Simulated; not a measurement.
A relaxed cell of BiCl3 is given with its symmetry left out. The cell was found from a structure generator's guess, not taken from experiment.

Computed with an electronic-structure code, DFT PBE, scalar-relativistic, plane waves, PAW. Cutoff 420 eV, Γ-centred mesh, Gaussian smearing, no spin polarisation.

```cif
data_structure
_symmetry_space_group_name_H-M 'P 1'
_symmetry_Int_Tables_number 1
_cell_length_a 4.4035
_cell_length_b 4.4035
_cell_length_c 7.0998
_cell_angle_alpha 90.000
_cell_angle_beta 90.000
_cell_angle_gamma 90.000
_cell_volume 137.67
loop_
_atom_site_label
_atom_site_type_symbol
_atom_site_fract_x
_atom_site_fract_y
_atom_site_fract_z
_atom_site_occupancy
Bi1 Bi 0.00000 0.00000 0.34364 1
Cl1 Cl 0.50000 0.00000 0.12743 1
Cl2 Cl 0.00000 0.50000 0.12743 1
Cl3 Cl 0.50000 0.50000 0.52355 1
```

Energies over the elements count from the elements' standard structures at the same level (Cl₂ as a molecule), with no fitted energy shifts.

(1) What space group does it have?

(2) How far does it lie from the elements in energy?

(3) Is it a metal?

Results:

(1) P4mm (No. 99). Conventional cell: a = 4.403 Å, c = 7.100 Å. Around Bi lie 4 Cl at 2.68 Å and 4 Cl at 3.37 Å; Cl on a site of symmetry 2mm has 2 Bi at 2.68 Å, 4 Cl at 3.11 Å and 2 Cl at 3.57 Å; around Cl on a site of symmetry 4mm lie 4 Bi at 3.37 Å and 4 Cl at 3.57 Å.

(2) −0.761 eV/atom. A negative formation energy is needed for stability but isn't enough: competing phases decide.

(3) No, the gap on the 6×6×4 mesh is 0.74 eV.

The last run used a 6×6×4 mesh (in the run's order of axes) for its 4-atom cell and Gaussian smearing of 0.02 eV. No dispersion correction is applied, so the spacing and binding between layers, chains or molecules are poorly described. Spin–orbit coupling, which can matter for Bi, is left out. Kohn–Sham gaps at this level usually fall short of measured ones. The missing spin–orbit coupling can work the other way here. A structure relaxed within its symmetry needn't be a true minimum.

Wall time of the runs with 4 atoms in the input, where recorded: PBE single point, 3.9 s; PBE cell relaxation (3 runs), 17 to 59 s each. They ran on one thread of Intel Xeon at 2.8 GHz (Skylake/Cascade Lake). Launch command: `dft run input.yaml --threads 1 --pin off --max-ram 2560MiB --backend cpu --events-out ev --progress --plain --runs-dir out`. The times give a sense of scale, and aren't a controlled comparison. The hosts were shared, so the times are rough. The program was a development build.
